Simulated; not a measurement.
HfGe₂:
Space group Cmcm (No. 63); a = 3.7418 Å, b = 14.6449 Å, c = 3.7102 Å, α = β = γ = 90.00°

```json
[
 {"atom": "Hf", "site": "4c", "symmetry": "m2m", "x": "0.0000", "y": "0.1049", "z": "0.7500"},
 {"atom": "Ge", "site": "4c", "symmetry": "m2m", "x": "0.0000", "y": "0.5607", "z": "0.2500"},
 {"atom": "Ge", "site": "4c", "symmetry": "m2m", "x": "0.0000", "y": "0.2503", "z": "0.2500"}
]
```
(The calculation used a cell of 6 atoms; values per cell refer to that cell.)

Relaxed at zero pressure with LDA in a plane-wave PAW code.

Problem. The volume is raised by 3 % and shape and atoms relax at that volume. What pressure results, and how do the axes share the change?

Solution. -3.6 GPa; a 0.9 %, b 1.3 %, c 0.8 %; the energy rises by 6 meV/atom.

Problem. Give the new structure.

Solution. 
Space group Cmcm (No. 63); a = 3.7748 Å, b = 14.8375 Å, c = 3.7390 Å, α = β = γ = 90.00°

```
atom  site  symmetry       x       y       z
----  ----  --------  ------  ------  ------
Hf      4c       m2m  0.0000  0.1054  0.7500
Ge      4c       m2m  0.0000  0.5605  0.2500
Ge      4c       m2m  0.0000  0.2503  0.2500
```

The phase is kept; no other phase was compared at this pressure.

The workflow started from a Materials Project entry (that database holds measured and hypothetical structures alike); the Crystallography Open Database files this formula in space group No. 63, but the cells were not matched. Whether it is the stable phase at ambient conditions was not checked. Symmetry was held in the LDA relaxation; its stability against distortions is not shown here. The run is not spin-polarised. Scalar-relativistic: spin–orbit coupling is off unless named, which matters more the heavier the elements.

Potentials: the later of the program's two PAW sets.
